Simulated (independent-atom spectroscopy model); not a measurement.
Model calculation of the specular X-ray reflectivity by Parratt recursion with Névot-Croce roughness and Henke factors; no beam divergence or background; θ is the grazing angle of incidence, not 2θ. Photon energy 8047.8 eV (λ = 1.5406 Å).

Q: A film of Nb₂O₅ lies on GaAs (density 5.32 g/cm³, roughness 0.15 nm). What thickness, density and surface roughness give this curve?

(θ (°), log₁₀ R): (0.090, -0.01), (0.130, -0.02), (0.170, -0.03), (0.210, -0.04), (0.250, -0.06), (0.290, -0.15), (0.330, -0.74), (0.370, -1.27), (0.410, -1.53), (0.450, -1.64), (0.490, -1.96), (0.530, -2.17), (0.570, -2.18), (0.610, -2.35), (0.650, -2.61), (0.690, -2.67), (0.730, -2.68), (0.770, -2.84), (0.810, -3.07), (0.850, -3.09), (0.890, -3.08), (0.930, -3.23), (0.970, -3.44), (1.010, -3.44), (1.050, -3.42), (1.090, -3.55), (1.130, -3.76), (1.170, -3.77), (1.210, -3.72), (1.250, -3.83), (1.290, -4.04), (1.330, -4.07), (1.370, -4.00), (1.410, -4.08), (1.450, -4.29), (1.490, -4.35), (1.530, -4.26), (1.570, -4.31), (1.610, -4.52), (1.650, -4.62), (1.690, -4.52), (1.730, -4.53), (1.770, -4.73), (1.810, -4.88), (1.850, -4.78), (1.890, -4.75), (1.930, -4.92), (1.970, -5.12), (2.010, -5.04), (2.050, -4.96)

A: The curve was made with thickness 26 nm, density 4.51 g/cm³ and roughness 0.38 nm. In a fit the fringe spacing fixes the thickness, the fringe contrast the density (the film is lighter than the substrate, whose critical angle can dominate), and the decay at high angle the roughness. Three successive clear minima on this grid, from 1.65° to 1.97°, give λ/(2Δsin θ) ≈ 28 nm without a refraction correction.
